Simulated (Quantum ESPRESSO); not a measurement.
```
BaSrH2I2
1.0
    4.46523     0.00000     0.00000
    0.00000     4.46523     0.00000
    0.00000     0.00000     9.01612
Sr Ba H I
1 1 2 2
Cartesian
  2.23261   0.00000   7.65796
  0.00000   2.23261   1.37919
  2.23261   2.23261  -0.07706
  0.00000   0.00000  -0.07706
  0.00000   2.23261   6.18931
  2.23261   0.00000   2.95989
```
The cell was made here from a computed Materials Project entry: one of 2 Ba replaced by Sr, cell and atoms relaxed (PBE without dispersion, pw.x of a modified build of Quantum ESPRESSO, symmetry kept). The parent is BaHI in P4/nmm; whether this form has been observed was not checked. The swapped cell is a model, not a known phase. Stability against distortions was not tested. The layers lie 3.2 Å apart; this gap hangs on dispersion, and neither it nor the stacking was checked against the measured crystal.

A lattice sum over point charges, one formal value an element (Ba +2, H -1, I -1, Sr +2), with no Sternheimer factor, costs far less than a self-consistent run. Taken along the main axis of each site's self-consistent tensor, it gives:

```
site         V along that axis, point charges (a.u.)
-----------  ---------------------------------------
Sr (atom 1)                                    0.005
Ba (atom 2)                                   -0.002
I1 (atom 5)                                   -0.007
```

Q: How do the values of a PBE PAW density (pw.x of Quantum ESPRESSO, JTH datasets) with the all-electron reconstruction of Petrilli and co-workers compare?

A: 
```tsv
site	Vzz, PAW (a.u.)	PAW over point charges
Sr	0.387	72
Ba	0.511	–
I1	-0.566	86
```
  Cores are frozen. Sr, Ba, I had no test against all-electron runs. Spin–orbit coupling is left out, a limit on Ba, I.
